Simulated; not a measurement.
Relaxation: GdIn₅Rh

Launch command:

```bash
dft run input.yaml --threads 2 --pin off --max-ram 4096MiB --backend cpu --events-out ev --progress --plain --runs-dir out
```

input.yaml:

```yaml
crystal:
  lattice:
    - [4.597764, -0.018488, -0.028719]
    - [-0.018488, 4.690792, -0.077224]
    - [-0.046511, -0.125065, 7.567776]
  atoms:
    - { symbol: In, position: [0.494561, 0.465324, 0.984178] }
    - { symbol: Gd, position: [0.99933, 0.006459, 0.972868] }
    - { symbol: Rh, position: [0.016188, 0.978337, 0.510854] }
    - { symbol: In, position: [0.502642, 0.021369, 0.28858] }
    - { symbol: In, position: [0.979525, 0.535446, 0.289035] }
    - { symbol: In, position: [0.498058, 0.024905, 0.680093] }
    - { symbol: In, position: [0.997958, 0.490877, 0.710168] }
kpoints:
  mp_grid: { grid: [4, 4, 3], shift: [0.5, 0.0, 0.0] }
magnetization:
  spin_polarized: true
scf:
  occupations: { method: fermi_dirac }
  lower_state_search: "off"
hamiltonian:
  pseudopotentials: { kind: paw }
  xc: pbe
basis:
  ecutwfc: 420
  fft_grid_basis: typed
relax:
  max_steps: 60
  cell: { p_target: 0.0 }
output:
  forces: true
  stress: true
  eigenvalues: true
  bader: false
  populations: true
  elf: true
  write_potential: true
  volumetric_format: npy
  dos:
    e_range: [-12, 8]
    de: 0.05
    projected: { site_lists: { Gd: [Gd], In: [In], Rh: [Rh] } }
checkpoint:
  read: saved_state
```

Origin of the cell: a cell with some sites substituted, so it need not be a known compound.

The smearing width isn't typed, so it takes its default of 0.1 eV.

The saved state is a converged single point of the same cell, with its larger moments on Gd2 up.

Steps («new basis» is an SCF on plane waves selected anew at the same cell):

| step | ΔF (meV/atom) | max force component (eV/Å) | P (GPa) | volume (Å³) | SCF iterations | step was |
| --- | --- | --- | --- | --- | --- | --- |
| 1 | 0.0 | 1.135 | 2.85 | 163.16 | 8 | accepted |
| 2 | -78.7 | 0.382 | -0.49 | 167.95 | 12 | accepted |
| 3 | -86.4 | 0.048 | 0.19 | 165.38 | 11 | accepted |
| 4 | -86.5 | 0.019 | 0.00 | 165.93 | 9 | accepted |
| 5 | -86.5 | 0.005 | -0.01 | 165.94 | 8 | accepted |
| 6 | -86.7 | 0.005 | -0.02 | 165.94 | 8 | new basis |

Step 1, with forces in eV/Å:

```xyz
7
Lattice="4.598 -0.018 -0.029 -0.018 4.691 -0.077 -0.047 -0.125 7.568" Properties=species:S:1:pos:R:3:forces:R:3 pbc="T T T" step=1
In    2.219    2.051    7.398    0.081    0.973    0.360
Gd    4.549   -0.110    7.333   -0.069   -0.508    0.953
Rh    0.033    4.525    3.790   -0.928    0.758   -0.670
In    2.297    0.055    2.168   -0.084   -0.142    0.011
In    4.480    2.457    2.118    0.262   -0.864    0.147
In    2.258    0.023    5.131    0.738   -0.600    0.334
In    4.546    2.195    5.308   -0.001    0.383   -1.135
```

Step 2, with forces in eV/Å:

```xyz
7
Lattice="4.662 -0.004 -0.009 -0.004 4.754 -0.042 -0.015 -0.070 7.579" Properties=species:S:1:pos:R:3:forces:R:3 pbc="T T T" step=2
In    2.305    2.301    7.477   -0.022    0.016   -0.025
Gd    4.640   -0.098    7.514    0.021    0.206   -0.117
Rh    0.000    4.696    3.733   -0.080    0.382   -0.364
In    2.316    0.044    2.184    0.004   -0.061    0.118
In    4.611    2.407    2.216    0.097   -0.339   -0.083
In    2.334   -0.032    5.179   -0.056   -0.048    0.271
In    4.644    2.342    5.168    0.036   -0.155    0.200
```

Step 3, with forces in eV/Å:

```xyz
7
Lattice="4.653 -0.001 0.000 0.000 4.720 0.003 0.001 0.002 7.531" Properties=species:S:1:pos:R:3:forces:R:3 pbc="T T T" step=3
In    2.319    2.377    7.463    0.000    0.000   -0.001
Gd    4.645    0.017    7.462    0.002    0.001    0.000
Rh   -0.007    4.736    3.699   -0.003    0.003   -0.004
In    2.319    0.015    2.196    0.001    0.001    0.013
In    4.644    2.375    2.209    0.003   -0.003    0.045
In    2.320    0.019    5.195   -0.004   -0.005   -0.005
In    4.646    2.376    5.189    0.001    0.002   -0.048
```

Step 4, with forces in eV/Å:

```xyz
7
Lattice="4.651 0.000 0.000 0.000 4.729 0.000 0.000 -0.001 7.545" Properties=species:S:1:pos:R:3:forces:R:3 pbc="T T T" step=4
In    2.317    2.378    7.476    0.000    0.000    0.001
Gd    4.643    0.014    7.476    0.001    0.000    0.001
Rh   -0.008    4.743    3.704    0.000    0.000    0.000
In    2.317    0.015    2.201    0.001   -0.001    0.003
In    4.643    2.379    2.220    0.000    0.000   -0.019
In    2.318    0.014    5.205   -0.001    0.001   -0.002
In    4.643    2.379    5.188    0.000   -0.001    0.016
```

Step 6, with forces in eV/Å:

```xyz
7
Lattice="4.647 0.000 0.000 0.000 4.729 0.001 0.000 -0.001 7.551" Properties=species:S:1:pos:R:3:forces:R:3 pbc="T T T" step=6
In    2.316    2.379    7.481    0.000    0.000    0.000
Gd    4.640    0.014    7.481    0.000    0.000    0.000
Rh   -0.008    4.744    3.707    0.000    0.000    0.000
In    2.316    0.015    2.203    0.000    0.000    0.005
In    4.640    2.379    2.220    0.000    0.000    0.000
In    2.316    0.015    5.209    0.000    0.000   -0.005
In    4.640    2.379    5.193    0.000    0.000    0.000
```

```yaml
Free_energy_lowered_by: 86.7 meV/atom
Volume_change: 1.70 %
Final_pressure: -0.02 GPa
Relaxation_steps_listed: 6
Formation_energy_elements_under_the_same_functional_gases_as_molecules_uncorrected: -0.433 eV/atom
Site_moments_at_the_end_small_spheres_which_read_low: Gd2 +6.9 μB
Total_moment: 6.86 μB
```

Caveats: f shells without a U or exact exchange are poorly placed; no spin-orbit coupling, though heavy elements are present; the k mesh is coarse if the cell is a metal; the magnetic state was chosen at the start cell and may not be the lowest after relaxing.

Time: 220 s of wall time on 2 CPU thread(s) of a shared host, from a saved density.
